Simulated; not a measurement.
CsSbF6:
```cif
data_Cs3F18Sb3
_chemical_formula_sum 'Cs3 Sb3 F18'
_space_group_name_H-M_alt 'R-3 :H'
_space_group_IT_number 148
_space_group_name_Hall '-R 3'
_cell_length_a 7.87527
_cell_length_b 7.87527
_cell_length_c 8.09011
_cell_angle_alpha 90.000
_cell_angle_beta 90.000
_cell_angle_gamma 120.000
loop_
_atom_site_label
_atom_site_type_symbol
_atom_site_symmetry_multiplicity
_atom_site_Wyckoff_symbol
_atom_site_fract_x
_atom_site_fract_y
_atom_site_fract_z
_atom_site_occupancy
Cs1 Cs 3 b 0.00000 0.00000 0.50000 1
Sb1 Sb 3 a 0.00000 0.00000 0.00000 1
F1 F 18 f 0.05021 0.21509 0.13760 1
```
(The calculation used a cell of 8 atoms; values per cell refer to that cell.)

Relaxed with r²SCAN. r²SCAN in a plane-wave PAW code gives a gap of 6.39 eV.

Question: What gap does HSE06 give on the same cell (PAW)?

Answer: 7.85 eV, 1.46 eV more. The hybrid was solved on a coarser mesh and at special points; its gap is the smallest among all of these.

```
k   v1 r²SCAN  c1 r²SCAN  v1 HSE06  c1 HSE06
--  ---------  ---------  --------  --------
Γ       -0.06       6.39     -0.08      7.85
T       -0.04       7.40         ?         ?
P0      -0.03       7.36         ?         ?
L        0.00       7.11         ?         ?
F       -0.04       7.17         ?         ?
```

Question: Top valence (v1) and lowest conduction level (c1) in eV from each method's valence maximum (which need not be a listed point): supply the withheld HSE06 values.

Answer: 
- F, v1 HSE06: -0.05
- F, c1 HSE06: 8.71
- P0, v1 HSE06: -0.03
- P0, c1 HSE06: 8.91
- L, v1 HSE06: 0.00
- L, c1 HSE06: 8.64
- T, v1 HSE06: -0.04
- T, c1 HSE06: 8.96

Cost on shared cores: the r²SCAN run (SCF on a 6×6×6 mesh, then bands and DOS) very roughly 4 core-minutes, the HSE06 run (SCF on 3×3×3, then a few points) about 5 core-minutes (a rough figure); the tasks are unlike.

The first step of the workflow began from a Materials Project structure, measured or hypothetical; the Crystallography Open Database files this formula in space group No. 148, but the cells were not matched. Its standing as an ambient phase is unchecked. Symmetry was held in the r²SCAN relaxation; its stability against distortions is not shown here. Scalar-relativistic: spin–orbit coupling is off unless named, which matters more the heavier the elements.

Potentials: the later of the program's two PAW sets.
